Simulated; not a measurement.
Input file for the program:

Input:
```yaml
crystal:
  lattice:
    - [3.0388316197, 0.0, 0.0]
    - [-1.5194158098, 2.6317053805, 0.0]
    - [0.0, 0.0, 37.0]
  periodic: [true, true, false]
  atoms:
    - { symbol: F, position: [0.0, 0.0, 0.4254940321] }
    - { symbol: W, position: [0.6666666667, 0.3333333333, 0.4673312767] }
    - { symbol: C, position: [0.0, 0.0, 0.5] }
    - { symbol: W, position: [0.3333333333, 0.6666666667, 0.5326687233] }
    - { symbol: F, position: [0.0, 0.0, 0.5745059679] }
kpoints:
  mp_grid: { grid: [24, 24, 1] }
basis: { xc_grid: 2 }
hamiltonian:
  xc: pbe
  pseudopotentials: { kind: paw }
scf:
  occupations: { method: gaussian, width: 0.05 }
relax:
  f_tol: 0.005
  max_steps: 150
output:
  eigenvalues: true
  stress: true
  write_potential: true
  volumetric_format: []
```

Output (shortened):

```
WARN output.stress: scf.convergence.dr2_threshold = 2.5e-8 eV (the default of a walk held to its f_tol) is looser than the 5e-10 eV advised for a printed …
Pseudopotential: F, paw, valence charge 7
Pseudopotential: W, paw, valence charge 14
Pseudopotential: C, paw, valence charge 4
Functional definition: PBE
Crystal: 5 atoms, lattice volume = 295.900 Å³
Basis set: ecut = 420 eV, 5751 PW (Γ), exchange–correlation on 48×48×500 points (8 copies of the dense FFT grid, shifted against one another)
Bands: 28, of which v1, the nominal top of the filled ones, is band 23 counted from 1 (22 counted from 0)
Symmetry: 12 space group operations
Space group: P-3m1 (ITA 164), of the structure as read, at distance tolerance 6.7e-5 Å
k-points: 61 of 576
SCF iter   1: F=—  HF=-22635.481075 eV  |F-HF|=—  |Δ(HF+E_count)|=         —  Δρ=4.47e-3  dr2=4.64e-2  ethr=1.77e-3  ⟨swp⟩=13.7  Hψ=12899  notcnv=0
preconditioner: auto → LDOS
SCF iter   2: F=—  HF=-22635.482030 eV  |F-HF|=—  |Δ(HF+E_count)|=   9.55e-4  Δρ=1.84e-3  dr2=1.24e-2  ethr=1.01e-4  ⟨swp⟩=3.6  Hψ=4973  notcnv=0  defer=48
SCF iter   3: F=—  HF=-22635.478901 eV  |F-HF|=—  |Δ(HF+E_count)|=   3.13e-3  Δρ=3.98e-4  dr2=1.03e-3  ethr=2.69e-5  ⟨swp⟩=3.1  Hψ=3974  notcnv=0  defer=49
SCF iter   4: F=—  HF=-22635.478780 eV  |F-HF|=—  |Δ(HF+E_count)|=   1.22e-4  Δρ=1.67e-4  dr2=5.52e-5  ethr=2.24e-6  ⟨swp⟩=3.5  Hψ=4051  notcnv=0  defer=48
SCF iter   5: F=—  HF=-22635.478678 eV  |F-HF|=—  |Δ(HF+E_count)|=   1.01e-4  Δρ=3.22e-5  dr2=1.57e-6  ethr=1.20e-7  ⟨swp⟩=3.5  Hψ=3785  notcnv=0  defer=48
iter 6 did not close the SCF: its close was put off until two iterations running show no level that it waits for move by more than its bar …
SCF iter   6: F=-22635.478691 eV  HF=-22635.478689 eV  |F-HF|=2.19e-6  |Δ(HF+E_count)|=   1.08e-5  Δρ=9.36e-6  dr2=1.20e-7  ethr=1.36e-9  ⟨swp⟩=28.5  Hψ=25347  notcnv=0
iter 7 did not close the SCF: its close was put off until two iterations running show no level that it waits for move by more than its bar …
SCF iter   7: F=-22635.478691 eV  HF=-22635.478691 eV  |F-HF|=6.16e-8  |Δ(HF+E_count)|=   2.15e-6  Δρ=1.22e-6  dr2=3.79e-9  ethr=2.60e-10  ⟨swp⟩=14.9  Hψ=19445  notcnv=0
SCF iter   8: F=-22635.478691 eV  HF=-22635.478691 eV  |F-HF|=9.74e-9  |Δ(HF+E_count)|=   5.26e-8  Δρ=2.66e-7  dr2=2.79e-10  ethr=8.24e-12  ⟨swp⟩=13.0  Hψ=16756  notcnv=0
SCF 1 converged in 8 iterations: F = -22635.478691 eV  dr2 = 2.79e-10
relax step   1: F+E_penalty+E_count = -22635.47869148 eV  Δ(F+E_penalty+E_count) = +0.000e0 eV  max|allowed force component| = 5.664e-1 eV/Å  Δτ_max = 0.0000 Å  (8 SCF iters, dr2 threshold 6.25e-7 eV, accepted)
Crystal: 5 atoms, lattice volume = 295.900 Å³
iter 1 solved again at ethr=1.07e-4 eV; its pass at ethr=3.10e-3 eV (dr2=4.93e-2 eV) is discarded
SCF iter   1: F=—  HF=-22635.504874 eV  |F-HF|=—  |Δ(HF+E_count)|=         —  Δρ=4.29e-3  dr2=4.63e-2  ethr=1.07e-4  ⟨swp⟩=3.8  Hψ=8503  notcnv=0  defer=48
preconditioner: auto → LDOS
SCF iter   2: F=—  HF=-22635.500951 eV  |F-HF|=—  |Δ(HF+E_count)|=   3.92e-3  Δρ=2.78e-3  dr2=2.99e-2  ethr=1.01e-4  ⟨swp⟩=3.7  Hψ=4406  notcnv=0  defer=48
SCF iter   3: F=—  HF=-22635.494248 eV  |F-HF|=—  |Δ(HF+E_count)|=   6.70e-3  Δρ=4.94e-4  dr2=8.10e-4  ethr=6.50e-5  ⟨swp⟩=3.1  Hψ=3794  notcnv=0  defer=48
SCF iter   4: F=—  HF=-22635.494405 eV  |F-HF|=—  |Δ(HF+E_count)|=   1.57e-4  Δρ=2.10e-4  dr2=9.68e-5  ethr=1.76e-6  ⟨swp⟩=3.1  Hψ=3752  notcnv=0  defer=48
SCF iter   5: F=-22635.494393 eV  HF=-22635.494384 eV  |F-HF|=9.01e-6  |Δ(HF+E_count)|=   2.15e-5  Δρ=4.94e-5  dr2=4.15e-6  ethr=4.36e-8  ⟨swp⟩=31.8  Hψ=29640  notcnv=0
SCF 2 converged in 5 iterations: F = -22635.494393 eV  dr2 = 4.15e-6
relax step   2: F+E_penalty+E_count = -22635.49439256 eV  Δ(F+E_penalty+E_count) = -1.570e-2 eV  max|allowed force component| = 2.240e-1 eV/Å  Δτ_max = 0.0624 Å  (5 SCF iters, dr2 threshold 2.01e-5 eV, accepted)
Crystal: 5 atoms, lattice volume = 295.900 Å³
SCF iter   1: F=—  HF=-22635.503880 eV  |F-HF|=—  |Δ(HF+E_count)|=         —  Δρ=1.53e-3  dr2=6.51e-3  ethr=1.49e-4  ⟨swp⟩=3.0  Hψ=4182  notcnv=0  defer=48
preconditioner: auto → LDOS
SCF iter   2: F=—  HF=-22635.503082 eV  |F-HF|=—  |Δ(HF+E_count)|=   7.98e-4  Δρ=1.08e-3  dr2=4.66e-3  ethr=1.41e-5  ⟨swp⟩=4.2  Hψ=5190  notcnv=0  defer=49
SCF iter   3: F=—  HF=-22635.502055 eV  |F-HF|=—  |Δ(HF+E_count)|=   1.03e-3  Δρ=1.84e-4  dr2=1.05e-4  ethr=1.01e-5  ⟨swp⟩=3.2  Hψ=3302  notcnv=0  defer=49
SCF iter   4: F=—  HF=-22635.501927 eV  |F-HF|=—  |Δ(HF+E_count)|=   1.28e-4  Δρ=5.43e-5  dr2=7.38e-6  ethr=2.27e-7  ⟨swp⟩=3.3  Hψ=3818  notcnv=0  defer=49
SCF iter   5: F=-22635.501931 eV  HF=-22635.501930 eV  |F-HF|=1.38e-6  |Δ(HF+E_count)|=   2.61e-6  Δρ=1.67e-5  dr2=6.59e-7  ethr=6.82e-9  ⟨swp⟩=29.4  Hψ=26492  notcnv=0
SCF 3 converged in 5 iterations: F = -22635.501931 eV  dr2 = 6.59e-7
  Residual-converged pass: ⟨swp⟩=1.1  Hψ=1960  notcnv=0  max |occ|·‖R‖ = 7.1e-9 eV (tolerance 1.0e-8 eV)  dr2=6.59e-7  dr2_onsite=2.82e-8  max |Δocc| = 9.7e-10
relax step   3: F+E_penalty+E_count = -22635.50193133 eV  Δ(F+E_penalty+E_count) = -7.539e-3 eV  max|allowed force component| = 3.048e-2 eV/Å  Δτ_max = 0.0254 Å  (5 SCF iters, dr2 threshold 3.14e-6 eV, accepted)
Crystal: 5 atoms, lattice volume = 295.900 Å³
SCF iter   1: F=—  HF=-22635.502080 eV  |F-HF|=—  |Δ(HF+E_count)|=         —  Δρ=5.87e-5  dr2=2.14e-5  ethr=9.94e-8  ⟨swp⟩=3.4  Hψ=4237  notcnv=0
preconditioner: auto → LDOS
SCF iter   2: F=—  HF=-22635.501954 eV  |F-HF|=—  |Δ(HF+E_count)|=   1.25e-4  Δρ=2.92e-5  dr2=3.48e-6  ethr=4.66e-8  ⟨swp⟩=3.3  Hψ=4041  notcnv=0
SCF iter   3: F=—  HF=-22635.501961 eV  |F-HF|=—  |Δ(HF+E_count)|=   6.22e-6  Δρ=1.46e-5  dr2=7.98e-7  ethr=7.56e-9  ⟨swp⟩=3.3  Hψ=3775  notcnv=0
SCF iter   4: F=—  HF=-22635.501962 eV  |F-HF|=—  |Δ(HF+E_count)|=   1.41e-6  Δρ=3.64e-6  dr2=6.62e-8  ethr=1.73e-9  ⟨swp⟩=3.2  Hψ=3433  notcnv=0
SCF iter   5: F=-22635.501962 eV  HF=-22635.501962 eV  |F-HF|=1.21e-7  |Δ(HF+E_count)|=   2.34e-7  Δρ=9.97e-7  dr2=3.20e-9  ethr=1.26e-10  ⟨swp⟩=21.4  Hψ=20979  notcnv=0
SCF 4 converged in 5 iterations: F = -22635.501962 eV  dr2 = 3.20e-9
relax step   4: F+E_penalty+E_count = -22635.50196227 eV  Δ(F+E_penalty+E_count) = -3.093e-5 eV  max|allowed force component| = 6.154e-3 eV/Å  Δτ_max = 0.0006 Å  (5 SCF iters, accepted)
Crystal: 5 atoms, lattice volume = 295.900 Å³
SCF iter   1: F=—  HF=-22635.502078 eV  |F-HF|=—  |Δ(HF+E_count)|=         —  Δρ=1.41e-5  dr2=1.61e-6  ethr=4.39e-8  ⟨swp⟩=2.2  Hψ=3255  notcnv=0
preconditioner: auto → LDOS
SCF iter   2: F=—  HF=-22635.501963 eV  |F-HF|=—  |Δ(HF+E_count)|=   1.15e-4  Δρ=8.93e-6  dr2=2.19e-7  ethr=3.49e-9  ⟨swp⟩=4.2  Hψ=4296  notcnv=0
SCF iter   3: F=—  HF=-22635.501963 eV  |F-HF|=—  |Δ(HF+E_count)|=   8.78e-7  Δρ=2.70e-6  dr2=2.81e-8  ethr=4.75e-10  ⟨swp⟩=3.3  Hψ=3423  notcnv=0
SCF iter   4: F=-22635.501964 eV  HF=-22635.501964 eV  |F-HF|=6.25e-8  |Δ(HF+E_count)|=   3.10e-7  Δρ=9.56e-7  dr2=4.07e-9  ethr=5.43e-11  ⟨swp⟩=18.6  Hψ=19395  notcnv=0
SCF 5 converged in 4 iterations: F = -22635.501964 eV  dr2 = 4.07e-9
relax step   5: F+E_penalty+E_count = -22635.50196377 eV  Δ(F+E_penalty+E_count) = -1.501e-6 eV  max|allowed force component| = 6.014e-5 eV/Å  Δτ_max = 0.0002 Å  (4 SCF iters, accepted)
WARN: The output density's exchange-correlation potential varies sharply where the density is thin …
the relaxation is at rest under the 12 symmetry operations that the run kept from its start: a minimum is not shown …
SCF converged after 4 iterations
Stability not checked: this state was not tested for a lower state beside it, because too few of the mixer's solves of this state at the end of the SCF gave a …
Free energy (F): -22635.501964 eV
Harris-Foulkes:  -22635.501964 eV  (|F-HF|=6.25e-8)
Internal energy: -22635.499358 eV  (E = F + TS)
E sigma→0 (E₀):  -22635.500661 eV
Entropy (-TS):   -0.002606 eV (-0.521 meV/atom)
Fermi energy:    -5.652128 eV
--- Per-component energies (eV) ---
  E_band       = -1284.344557
  E_kinetic    = 1402.340427
  E_local      = -173928.917067  (includes V_loc(G=0)·N_el)
  E_nonlocal   = 175.390370
  E_hartree    = 86097.456558
  E_xc         = -740.128943
  E_vxc        = -739.915191  (∫ρ·V_xc dr)
  E_paw        = -17624.551847  (= ΣΔE_a)
  E_vpaw       = -388.171675  (= ΣTr[D̂ρ^β])
  E_aug_tail   = 0.003952  (compensation charges beyond the density's cutoff)
  E_ewald      = 81982.907192
  E_smearing   = -0.002606  (= −TS)
  E_closure    = 0.000000  (closes the sum)
  Σ components = -22635.501964   (vs F -22635.501964, Δ=0.00e0)
  [band-id]    e_kinetic+e_local+e_nonlocal+2·e_hartree+e_vxc+e_vpaw+e_augmentation_tail = -1284.356067   (vs E_band -1284.344557, Δ=-1.15e-2)
--- Forces (eV/Å), atoms counted from 1 ---
  atom   1  F      0.00000000     0.00000000    -0.00006014
  atom   2  W      0.00000000     0.00000000     0.00004390
  atom   3  C      0.00000000     0.00000000     0.00000000
  atom   4  W      0.00000000     0.00000000    -0.00004390
  atom   5  F      0.00000000     0.00000000     0.00006014
  max |Σ_I F_I| component: 9.25e-18 eV/Å
--- 2D stress c σ (N/m, compression-positive) ---
       -5.800948       0.000000       0.000000
        0.000000      -5.800948       0.000000
        0.000000       0.000000       0.000000
  P = ½ c Tr σ = -5.8009 N/m
--- Band table (eV; the first three rows and the last of 61) ---
  k-point 0: bands = ["-80.7806", "-80.7417", "-45.4539", "-44.9721", "-44.7743", "-44.7743", "-44.7133", "-44.7133", "-30.4092", "-30.3873", "-19.9516", "-14.9085", "-12.0958", "-11.7049", "-11.7049", "-11.5022", "-11.5022", "-10.9744", "-10.9744", …
  k-point 1: bands = ["-80.7800", "-80.7413", "-45.4512", "-44.9737", "-44.7825", "-44.7774", "-44.7219", "-44.7145", "-30.4048", "-30.3837", "-19.9262", "-14.8640", "-12.1086", "-11.7657", "-11.6851", "-11.5397", "-11.5032", "-11.0024", "-10.9949", …
  k-point 2: bands = ["-80.7779", "-80.7402", "-45.4431", "-44.9793", "-44.8059", "-44.7865", "-44.7468", "-44.7180", "-30.3921", "-30.3733", "-19.8518", "-14.7347", "-12.1468", "-11.9362", "-11.6413", "-11.6293", "-11.5067", "-11.0872", "-11.0532", …
  k-point 60: bands = ["-80.7251", "-80.7251", "-45.2445", "-45.2445", "-45.2294", "-45.0505", "-44.9529", "-44.9529", "-30.1536", "-30.1507", "-18.3526", "-13.4672", "-13.4672", "-12.6287", "-12.5103", "-12.5103", "-12.2704", "-11.6408", "-11.6408", …
--- Relaxed structure (5 steps of the walk, 5 accepted, 0 SCFs on fresh bases) ---
  F+E_penalty+E_count = -22635.50196377 eV   max|allowed force component| = 6.014e-5 eV/Å
  cell:  # Å, volume = 295.9005 Å³
    - [3.038831619709461, -2.886751145536639e-11, 0.0]
    - [-1.5194158098297306, 2.63170538050624, 0.0]
    - [0.0, 0.0, 37.0]
  atoms:
    - { symbol: F, position: [1.5363018724678244e-18, 0.0, 0.4264782740566879] }
    - { symbol: W, position: [0.6666666666666667, 0.33333333333333326, 0.4681400670017312] }
    - { symbol: C, position: [0.0, 0.0, 0.49999999999999994] }
    - { symbol: W, position: [0.3333333333333333, 0.6666666666666667, 0.5318599329982688] }
    - { symbol: F, position: [-1.5363018724678244e-18, 0.0, 0.573521725943312] }
```

Cost: very roughly 207 core-seconds on shared cores.

This run is a variant of the relaxed cell: strain +2 % along x, +2 % along y, atoms relaxed.

The layer was typed in or built on a layer type; whether it exists free-standing was not checked. The strained cell keeps its size and symmetry. In PBE the unstrained P-3m1 layer has a doubly degenerate imaginary phonon at Γ, so it is a saddle point held by symmetry; this strained run does not test whether its own structure is a minimum.

Potentials: the later of the program's two PAW sets.

The program is a plane-wave DFT code.
